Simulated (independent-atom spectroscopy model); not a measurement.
Simulated: specular X-ray reflectivity by Parratt recursion with Névot-Croce roughness and Henke factors; no beam divergence or background; θ is the grazing angle of incidence, not 2θ. Photon energy 8047.8 eV (λ = 1.5406 Å).

Problem. A film of Pd lies on Si (density 2.33 g/cm³, roughness 0.25 nm). What thickness, density and surface roughness give this curve?

(θ (°), log₁₀ R): (0.090, -0.02), (0.130, -0.02), (0.170, -0.03), (0.210, -0.04), (0.250, -0.05), (0.290, -0.06), (0.330, -0.08), (0.370, -0.10), (0.410, -0.14), (0.450, -0.24), (0.490, -0.67), (0.530, -0.78), (0.570, -1.30), (0.610, -1.41), (0.650, -1.27), (0.690, -1.91), (0.730, -2.05), (0.770, -1.66), (0.810, -1.95), (0.850, -3.02), (0.890, -2.22), (0.930, -2.06), (0.970, -2.49), (1.010, -3.61), (1.050, -2.53), (1.090, -2.41), (1.130, -2.86), (1.170, -4.29), (1.210, -2.88), (1.250, -2.71), (1.290, -3.09), (1.330, -5.51), (1.370, -3.27), (1.410, -3.00), (1.450, -3.26), (1.490, -4.67), (1.530, -3.72), (1.570, -3.28), (1.610, -3.42), (1.650, -4.27), (1.690, -4.26), (1.730, -3.59), (1.770, -3.60), (1.810, -4.14), (1.850, -4.85), (1.890, -3.94), (1.930, -3.80), (1.970, -4.12), (2.010, -4.99), (2.050, -4.32)

Solution. The curve was made with thickness 24.8 nm, density 11.95 g/cm³ and roughness 0.56 nm. In a fit the fringe spacing fixes the thickness, the fringe contrast, and the critical angle where the film's is the higher one, the density, and the decay at high angle the roughness. Three successive clear minima on this grid, from 1.65° to 2.01°, give λ/(2Δsin θ) ≈ 25 nm without a refraction correction.
